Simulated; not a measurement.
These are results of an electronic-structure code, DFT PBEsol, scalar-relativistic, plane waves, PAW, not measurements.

Cutoff 420 eV; k points 12×12×6 on the computed 4-atom cell (Γ-centred); Gaussian smearing, width 0.10 eV; no spin polarisation.

```xyz
4
Lattice="4.1549 0.0000 0.0000 -2.0774 3.5982 0.0000 0.0000 0.0000 5.7004" Properties=species:S:1:pos:R:3 pbc="T T T"
Sb    0.0000    0.0000    2.8502
Te    2.0774    1.1994    0.0000
Pd    0.0000    2.3988    1.4611
Pd   -0.1482    2.4993    4.3757
```

Q: Is this geometry at equilibrium? Which atom feels the largest force?

A: It isn't. Atom 4 (Pd) feels (0.47, -0.34, -0.86) eV/Å, 1.033 eV/Å in size.

Q: Give all forces and the stress.

A:
| atom | Fx | Fy | Fz |
| --- | --- | --- | --- |
| Sb1 | -0.261 | 0.164 | 0.079 |
| Te2 | -0.306 | 0.239 | 0.271 |
| Pd3 | 0.098 | -0.067 | 0.507 |
| Pd4 | 0.469 | -0.336 | -0.857 |
Stress (GPa, compression positive):
```
-2.32  0.31  0.12
 0.31 -1.76  0.07
 0.12  0.07 -3.88
```

Run time: the PBEsol single point behind this (4 atoms in its input) took 64 s (wall time) on one thread (processor not recorded). The program was a development build.
